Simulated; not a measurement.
An input:

Input:
```yaml
crystal:
  lattice:
    - [4.44, 0.0, 0.0]
    - [0.0, 4.44, 0.0]
    - [0.0, 0.0, 4.44]
  atoms:
    - { symbol: Si, position: [0.0, 0.5, 0.5] }
    - { symbol: Si, position: [0.5, 0.0, 0.5] }
    - { symbol: Si, position: [0.0, 0.0, 0.0] }
    - { symbol: Si, position: [0.5, 0.5, 0.0] }
    - { symbol: N, position: [0.591, 0.909, 0.091] }
    - { symbol: N, position: [0.091, 0.591, 0.909] }
    - { symbol: N, position: [0.591, 0.591, 0.591] }
    - { symbol: N, position: [0.409, 0.409, 0.409] }
    - { symbol: N, position: [0.909, 0.091, 0.591] }
    - { symbol: N, position: [0.909, 0.409, 0.091] }
    - { symbol: N, position: [0.091, 0.909, 0.409] }
    - { symbol: N, position: [0.409, 0.091, 0.909] }
kpoints:
  mp_grid: { grid: [6, 6, 6] }
basis: { xc_grid: 2 }
hamiltonian:
  xc: pbe
  pseudopotentials: { paw: { folder: ./paw }, kind: paw }
scf:
  occupations: { method: gaussian, width: 0.05 }
relax:
  f_tol: 0.02
  max_steps: 150
  cell: {}
output: { eigenvalues: true }
```

How many symmetry operations and irreducible k-points will the run report?

24 operations, 24 of 216 k-points.

With a cutoff of 420 eV, how many plane waves at Γ?

1743.

It took roughly 40 core-seconds on shared server cores.

Space group Pa-3. The start of the workflow was typed in or built on a structure type; neither database checked (COD, Materials Project) lists it. Its standing as an ambient phase is unchecked. The cell was relaxed with PBE under the symmetry of its start; its stability against distortions is not shown here.

Potentials: the earlier of the program's two PAW sets.

The program is a plane-wave DFT code.
